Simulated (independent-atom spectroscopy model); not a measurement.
X-ray reflectivity of WO₃ / CeO₂ / VO₂ / SiO₂

Simulated: specular X-ray reflectivity by Parratt recursion with Névot-Croce roughness and Henke factors; no beam divergence or background; θ is the grazing angle of incidence, not 2θ. Photon energy 8047.8 eV; layers from the top.

```
layer  density (g/cm³)  thickness (nm)  roughness of its top (nm)
  WO₃             6.85              31                       0.85
 CeO₂             7.19            4.85                       0.93
  VO₂             4.28            38.1                        0.6
 SiO₂              2.2       substrate                       0.99
```

(θ (°), log₁₀ R): (0.060, -0.01), (0.070, -0.01), (0.080, -0.01), (0.090, -0.02), (0.100, -0.02), (0.110, -0.02), (0.120, -0.02), (0.130, -0.02), (0.140, -0.03), (0.150, -0.03), (0.160, -0.03), (0.170, -0.03), (0.180, -0.04), (0.190, -0.04), (0.200, -0.04), (0.210, -0.04), (0.220, -0.05), (0.230, -0.05), (0.240, -0.06), (0.250, -0.06), (0.260, -0.07), (0.270, -0.07), (0.280, -0.08), (0.290, -0.09), (0.300, -0.11), (0.310, -0.12), (0.320, -0.15), (0.330, -0.20), (0.340, -0.29), (0.350, -0.47), (0.360, -0.77), (0.370, -0.80), (0.380, -0.71), (0.390, -0.79), (0.400, -1.02), (0.410, -1.26), (0.420, -1.49), (0.430, -1.61), (0.440, -1.38), (0.450, -1.19), (0.460, -1.18), (0.470, -1.32), (0.480, -1.58), (0.490, -1.81), (0.500, -1.96), (0.510, -2.17), (0.520, -2.20), (0.530, -1.89), (0.540, -1.67), (0.550, -1.62), (0.560, -1.71), (0.570, -1.92), (0.580, -2.15), (0.590, -2.28), (0.600, -2.42), (0.610, -2.67), (0.620, -2.74), (0.630, -2.40), (0.640, -2.14), (0.650, -2.06)

The reflectivity stays below one half from 0.35° on. Away from its ends the grid shows 4 minima deeper than 0.02 in log₁₀ R, and log₁₀ R is -2.1 at 0.65°.
